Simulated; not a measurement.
# Is this HfBe₅ structure stable?

The cell was found from a structure generator's guess, not taken from experiment.

Theory: DFT PBE, scalar-relativistic, plane waves, PAW. The final run on the 6-atom cell used 420 eV, a Γ-centred 12×12×12 mesh, 0.10 eV smearing and no spin polarisation.

```yaml
crystal:
  lattice:
    - [4.52679, 0.00000, 0.00000]
    - [-2.26339, 3.92031, 0.00000]
    - [0.00000, 0.00000, 3.43536]
  atoms:
    - { symbol: Hf, position: [0.00000, 0.00000, 0.50000] }
    - { symbol: Be, position: [0.33333, 0.66667, 0.50000] }
    - { symbol: Be, position: [0.00000, 0.50000, 0.00000] }
    - { symbol: Be, position: [0.50000, 0.00000, 0.00000] }
    - { symbol: Be, position: [0.50000, 0.50000, 0.00000] }
    - { symbol: Be, position: [0.66667, 0.33333, 0.50000] }
```

Energies over the elements count from the elements' standard structures at the same level, with no fitted energy shifts.

Question: These tests were run: energy against the elements; phonons on a 2×2×2 q mesh. What do they show?

Answer:

| test | result |
| --- | --- |
| energy against the elements | −0.22 eV/atom |
| phonons on a 2×2×2 q mesh | no imaginary mode on the mesh |

It fails none of these tests. Other phases of the system weren't compared here, so this isn't yet thermodynamic stability.

Spin–orbit coupling, which can matter for Hf, is left out. The run for the phonons used a 12×12×12 k mesh and Fermi–Dirac smearing of 0.15 eV.

Wall times, where recorded: PBE single point (6 atoms), 2.6 s; PBE cell relaxation (3 runs, 6 atoms), 5.4 to 33 s each; PBE phonon run, 28 min. They ran on one thread of Intel Xeon 6975P-C (Granite Rapids). Launch command: `dft run input.yaml --threads 1 --pin off --max-ram 2560MiB --backend cpu --events-out ev --progress --plain --runs-dir out`. This isn't a like-for-like benchmark. The hosts were shared, and the program was a development build.
